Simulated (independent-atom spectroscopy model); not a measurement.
## EuBi₂BrO₄: X-ray fluorescence

Material: EuBi₂BrO₄, density 8.486 g/cm³ (from a cell in the Crystallography Open Database). Calculated with the Sherman equation for a thick sample under monochromatic light: primary fluorescence only, ideal detector. Only a fixed set of main lines is modelled (Kα, Kβ; from Sc Lℓ, Lη, Lα, Lβ1-4,6,15, Lγ1-3; from Gd Mα and Mβ, which are rough), and Siegbahn partners within 80 eV are merged at their weighted mean. Lines under 1 keV or 0.3 % are left out.

Conditions: 12 keV photons, incidence 45°, take-off 45° from the surface.

```tsv
energy (keV)	assignment	relative intensity	depth (μm)
2.422	Bi Mα1,2	11.9	0.63
2.525	Bi Mβ	7.3	0.69
5.177	Eu Lℓ	3.2	1.4
5.817	Eu Lη	1.6	1.8
5.843	Eu Lα1,2	100.0	1.8
6.438	Eu Lβ4	9.5	2.2
6.457	Eu Lβ1	71.4	2.2
6.571	Eu Lβ3	14.3	2.2
6.617	Eu Lβ6	1.2	2.3
6.844	Eu Lβ2,15	22.8	2.4
7.484	Eu Lγ1	14.0	2.5
7.784	Eu Lγ2,3	6.4	2.4
```

The depth is the 1/e sampling depth of each line in this geometry.

Problem. How do the shares of the listed intensity compare with the atomic fractions?

Solution. Eu: 92.7 % of the intensity, 12.5 % of the atoms; Bi: 7.3 % of the intensity, 25.0 % of the atoms. Excitation, fluorescence yield and absorption in the matrix differ from line to line. No peak is listed for Br, O (not excited, outside the range or under the cut).
